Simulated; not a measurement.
A starting guess for TiGe₂:

```xyz
3
Lattice="-1.6631 1.6631 4.0706 1.6631 -1.6631 4.0706 1.6631 1.6631 -4.0706" Properties=species:S:1:pos:R:3 pbc="T T T"
Ti     0.0000     0.0000     0.0000
Ge     0.0000     0.0000     2.7297
Ge     0.0000     0.0000     5.4115
```

What pressure and largest force component does the unnamed program at the PBE level (PAW) find here?

12.2 GPa and 0.09 eV/Å.

Cell and atoms are relaxed under the start's symmetry. What changes?

The volume grows by 9.3 % and the energy changes by -61 meV/atom; space group I4/mmm. Structure at the end of this first relaxation, on a coarse k-mesh:
```xyz
3
Lattice="-1.6840 1.6840 4.3387 1.6840 -1.6840 4.3387 1.6840 1.6840 -4.3387" Properties=species:S:1:pos:R:3 pbc="T T T"
Ti     0.0000     0.0000     0.0000
Ge     0.0000     0.0000     2.9309
Ge     0.0000     0.0000     5.7464
```

A made-up cell: these elements were put on the sites of a structure type; neither database checked (COD, Materials Project) lists it. COD files the formula under space group No. 70, so this cell is another polymorph or a model. Whether it is the stable phase at ambient conditions was not checked. The PBE relaxation kept the symmetry of its start; its stability against distortions is not shown here. The run is not spin-polarised.

Potentials: the later of the program's two PAW sets.
